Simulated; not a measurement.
Input:

Input:
```yaml
crystal:
  lattice:
    - [0.0, 3.314492647, 3.314492647]
    - [3.314492647, 0.0, 3.314492647]
    - [3.314492647, 3.314492647, 0.0]
  atoms:
    - { symbol: Ag, position: [0.0, 0.0, 0.0] }
    - { symbol: I, position: [0.75, 0.75, 0.75] }
kpoints:
  mp_grid: { grid: [7, 7, 7] }
basis: { xc_grid: 2 }
hamiltonian:
  xc: pbe
  pseudopotentials: { kind: paw }
scf:
  occupations: { method: gaussian, width: 0.01 }
relax:
  f_tol: 0.01
  max_steps: 60
  cell: { stress_tol: 0.004 }
output: { eigenvalues: true }
```

Output (shortened):

```
Pseudopotential: Ag, paw, valence charge 19
Pseudopotential: I, paw, valence charge 17
Functional definition: PBE
Crystal: 2 atoms, lattice volume = 72.825 Å³
Basis set: ecut = 420 eV, 1411 PW (Γ), exchange–correlation on 64×64×64 points (8 copies of the dense FFT grid, shifted against one another)
Bands: 22, of which v1, the nominal top of the filled ones, is band 18 counted from 1 (17 counted from 0)
Symmetry: 24 space group operations
Space group: F-43m (ITA 216), of the structure as read, at distance tolerance 4.2e-5 Å
k-points: 20 of 343 (time reversal used)
SCF iter   1: F=—  HF=-15104.006929 eV  |F-HF|=—  |Δ(HF+E_count)|=         —  Δρ=9.35e-4  dr2=1.21e-3  ethr=1.77e-3  ⟨swp⟩=6.5  Hψ=2185  notcnv=0
preconditioner: auto → none
SCF iter   2: F=—  HF=-15104.006950 eV  |F-HF|=—  |Δ(HF+E_count)|=   2.07e-5  Δρ=5.95e-4  dr2=2.33e-4  ethr=3.37e-6  ⟨swp⟩=3.3  Hψ=1055  notcnv=0
SCF iter   3: F=—  HF=-15104.007010 eV  |F-HF|=—  |Δ(HF+E_count)|=   6.07e-5  Δρ=2.97e-4  dr2=5.72e-5  ethr=6.46e-7  ⟨swp⟩=2.0  Hψ=863  notcnv=0
SCF iter   4: F=—  HF=-15104.007025 eV  |F-HF|=—  |Δ(HF+E_count)|=   1.45e-5  Δρ=9.30e-5  dr2=3.13e-6  ethr=1.59e-7  ⟨swp⟩=2.0  Hψ=646  notcnv=0
iter 5 did not close the SCF: its close was put off for the readings that it lacked (scf_convergence_deferred on its scf_iter line)
SCF iter   5: F=-15104.007040 eV  HF=-15104.007039 eV  |F-HF|=3.25e-7  |Δ(HF+E_count)|=   1.43e-5  Δρ=1.26e-5  dr2=9.12e-8  ethr=8.69e-9  ⟨swp⟩=2.0  Hψ=666  notcnv=0
SCF iter   6: F=-15104.007040 eV  HF=-15104.007040 eV  |F-HF|=9.57e-9  |Δ(HF+E_count)|=   3.96e-7  Δρ=2.43e-6  dr2=2.72e-9  ethr=2.53e-10  ⟨swp⟩=4.0  Hψ=1879  notcnv=0
SCF 1 converged in 6 iterations: F = -15104.007040 eV  dr2 = 2.72e-9
relax step   1: F+E_penalty+E_count = -15104.00703972 eV  Δ(F+E_penalty+E_count) = +0.000e0 eV  max|allowed force component| = 4.395e-17 eV/Å  Δτ_max = 0.0000 Å  P = -0.011 GPa  Ω = 72.825 Å³  (6 SCF iters, dr2 threshold 1.00e-7 eV, accepted)
Crystal: 2 atoms, lattice volume = 72.796 Å³
iter 1 solved again at ethr=7.29e-10 eV; its pass at ethr=3.10e-3 eV (dr2=2.63e-7 eV) is discarded
SCF iter   1: F=—  HF=-15104.007046 eV  |F-HF|=—  |Δ(HF+E_count)|=         —  Δρ=1.13e-5  dr2=1.56e-7  ethr=7.29e-10  ⟨swp⟩=3.0  Hψ=2453  notcnv=0
preconditioner: auto → none
SCF iter   2: F=—  HF=-15104.007046 eV  |F-HF|=—  |Δ(HF+E_count)|=   1.85e-7  Δρ=4.18e-6  dr2=1.06e-8  ethr=4.33e-10  ⟨swp⟩=2.0  Hψ=620  notcnv=0
SCF iter   3: F=—  HF=-15104.007046 eV  |F-HF|=—  |Δ(HF+E_count)|=  8.00e-11  Δρ=1.70e-6  dr2=2.21e-9  ethr=2.94e-11  ⟨swp⟩=2.0  Hψ=720  notcnv=0
SCF iter   4: F=—  HF=-15104.007046 eV  |F-HF|=—  |Δ(HF+E_count)|=  2.95e-10  Δρ=8.70e-7  dr2=4.83e-10  ethr=6.14e-12  ⟨swp⟩=2.0  Hψ=600  notcnv=0
SCF iter   5: F=-15104.007046 eV  HF=-15104.007046 eV  |F-HF|=2.18e-11  |Δ(HF+E_count)|=  1.15e-10  Δρ=1.53e-7  dr2=9.15e-12  ethr=1.00e-12  ⟨swp⟩=5.3  Hψ=1656  notcnv=0
SCF 2 converged in 5 iterations: F = -15104.007046 eV  dr2 = 9.15e-12
relax step   2: F+E_penalty+E_count = -15104.00704618 eV  Δ(F+E_penalty+E_count) = -6.456e-6 eV  max|allowed force component| = 1.749e-17 eV/Å  Δτ_max = 0.0000 Å  P = -0.001 GPa  Ω = 72.796 Å³  energy of the carried Pulay correction = +5.410e-6 eV  (5 SCF …
Crystal: 2 atoms, lattice volume = 72.796 Å³
iter 1 solved again at ethr=2.49e-7 eV; its pass at ethr=3.10e-3 eV (dr2=8.97e-5 eV) is discarded
SCF iter   1: F=—  HF=-15104.007028 eV  |F-HF|=—  |Δ(HF+E_count)|=         —  Δρ=3.21e-6  dr2=3.84e-9  ethr=2.49e-7  ⟨swp⟩=3.0  Hψ=3329  notcnv=0
preconditioner: auto → none
SCF iter   2: F=—  HF=-15104.007028 eV  |F-HF|=—  |Δ(HF+E_count)|=   1.38e-7  Δρ=3.00e-6  dr2=7.10e-9  ethr=1.07e-11  ⟨swp⟩=3.9  Hψ=992  notcnv=0
SCF iter   3: F=—  HF=-15104.007028 eV  |F-HF|=—  |Δ(HF+E_count)|=   1.82e-9  Δρ=1.14e-6  dr2=6.72e-10  ethr=1.07e-11  ⟨swp⟩=2.0  Hψ=594  notcnv=0
SCF iter   4: F=—  HF=-15104.007028 eV  |F-HF|=—  |Δ(HF+E_count)|=  5.46e-12  Δρ=2.37e-7  dr2=7.14e-11  ethr=1.87e-12  ⟨swp⟩=2.0  Hψ=720  notcnv=0
SCF iter   5: F=—  HF=-15104.007028 eV  |F-HF|=—  |Δ(HF+E_count)|=  2.18e-11  Δρ=1.39e-7  dr2=1.17e-11  ethr=1.98e-13 (applied; sched 1.00e-12)  ⟨swp⟩=2.0  Hψ=724  notcnv=0
SCF iter   6: F=—  HF=-15104.007028 eV  |F-HF|=—  |Δ(HF+E_count)|=  3.64e-12  Δρ=4.59e-8  dr2=1.51e-12  ethr=3.25e-14 (applied; sched 1.00e-12)  ⟨swp⟩=2.0  Hψ=608  notcnv=0
SCF iter   7: F=-15104.007028 eV  HF=-15104.007028 eV  |F-HF|=3.64e-12  |Δ(HF+E_count)|=    0.00e0  Δρ=6.21e-9  dr2=2.56e-14  ethr=1.00e-12  ⟨swp⟩=3.4  Hψ=1712  notcnv=0
SCF 3 converged in 7 iterations: F = -15104.007028 eV  dr2 = 2.56e-14
relax step   3: F+E_penalty+E_count = -15104.00702780 eV  Δ(F+E_penalty+E_count) = +1.838e-5 eV  max|allowed force component| = 2.139e-17 eV/Å  Δτ_max = 0.0000 Å  P =  0.000 GPa  Ω = 72.796 Å³  stress off target by 4.41e-4 GPa  SCF on the basis re-selected at …
basis re-selected at this cell: Δ(F+E_penalty+E_count) = +1.838e-5 eV, ΔP = +0.000 GPa vs the last step
the relaxation is at rest under the 24 symmetry operations that the run kept from its start: a minimum is not shown …
SCF converged after 7 iterations
Stability not checked: this state was not tested for a lower state beside it, because too few of the mixer's solves of this state at the end of the SCF gave a …
Free energy (F): -15104.007028 eV
Harris-Foulkes:  -15104.007028 eV  (|F-HF|=3.64e-12)
Internal energy: -15104.007028 eV  (E = F + TS)
E sigma→0 (E₀):  -15104.007028 eV
Fermi energy:    6.601017 eV
--- Per-component energies (eV) ---
  E_band       = -802.796717
  E_kinetic    = 716.228739
  E_local      = -5642.614813  (includes V_loc(G=0)·N_el)
  E_nonlocal   = -7.947262
  E_hartree    = 2662.517912
  E_xc         = -311.083850
  E_vxc        = -360.944987  (∫ρ·V_xc dr)
  E_paw        = -8721.152453  (= ΣΔE_a)
  E_vpaw       = -832.554483  (= ΣTr[D̂ρ^β])
  E_aug_tail   = 0.000268  (compensation charges beyond the density's cutoff)
  E_ewald      = -3799.955569
  E_smearing   =  0.000000  (= −TS)
  E_closure    = 0.000000  (closes the sum)
  Σ components = -15104.007028   (vs F -15104.007028, Δ=0.00e0)
  [band-id]    e_kinetic+e_local+e_nonlocal+2·e_hartree+e_vxc+e_vpaw+e_augmentation_tail = -802.796713   (vs E_band -802.796717, Δ=3.62e-6)
--- Forces (eV/Å), atoms counted from 1 ---
  atom   1  Ag     0.00000000     0.00000000     0.00000000
  atom   2  I      0.00000000     0.00000000     0.00000000
  max |Σ_I F_I| component: 2.31e-17 eV/Å
--- Stress (GPa, compression-positive) ---
       -0.000441       0.000000       0.000000
        0.000000      -0.000441       0.000000
        0.000000       0.000000      -0.000441
  P = ⅓ Tr σ = -0.0004 GPa (-0.004 kbar)
--- Band table (eV; the first three rows and the last of 20) ---
  k-point 0: bands = ["-84.3885", "-47.9061", "-47.9061", "-47.9061", "-38.6826", "-38.6826", "-38.6826", "-38.6803", "-38.6803", "-6.5530", "2.0634", "2.0634", "2.0634", "3.1124", "3.1124", "5.9296", "5.9296", "5.9296", "7.2723", "11.7987", "11.7987", "11.7987"]
  k-point 1: bands = ["-84.3885", "-47.9061", "-47.9061", "-47.9061", "-38.6827", "-38.6826", "-38.6826", "-38.6803", "-38.6803", "-6.5088", "2.0426", "2.0951", "2.0951", "3.1090", "3.1090", "5.1709", "5.8054", "5.8054", "7.9703", "11.5359", "11.9985", "11.9985"]
  k-point 2: bands = ["-84.3885", "-47.9062", "-47.9061", "-47.9061", "-38.6827", "-38.6826", "-38.6826", "-38.6803", "-38.6803", "-6.4065", "2.0438", "2.1639", "2.1639", "3.1135", "3.1135", "4.1131", "5.5358", "5.5358", "8.6090", "11.8405", "12.2629", "12.2629"]
  k-point 19: bands = ["-84.3885", "-47.9062", "-47.9062", "-47.9061", "-38.6828", "-38.6827", "-38.6826", "-38.6803", "-38.6802", "-6.2339", "2.1159", "2.3439", "2.5257", "3.0583", "3.2292", "3.3944", "4.0944", "4.5919", "10.3137", "11.1917", "12.5259", "13.4441"]
--- Relaxed structure (2 steps of the walk, 2 accepted, 1 SCFs on fresh bases) ---
  F+E_penalty+E_count = -15104.00702780 eV   max|allowed force component| = 2.139e-17 eV/Å   (the final SCF, on the basis selected at the relaxed cell)
  cell:  # Å, volume = 72.7961 Å³
    - [0.0, 3.3140517750768406, 3.3140517750768406]
    - [3.3140517750768406, 0.0, 3.3140517750768406]
    - [3.3140517750768406, 3.3140517750768406, 0.0]
  atoms:
    - { symbol: Ag, position: [0.0, 0.0, 0.0] }
    - { symbol: I, position: [0.7500000000000002, 0.7500000000000002, 0.7500000000000002] }
```

Cost: roughly 10 core-seconds on shared cores.

The cell was relaxed with PBE under the symmetry of its start. The run is not spin-polarised. Scalar-relativistic: spin–orbit coupling is off unless named, which matters more the heavier the elements.

Potentials: the later of the program's two PAW sets.

The program is a plane-wave DFT code.
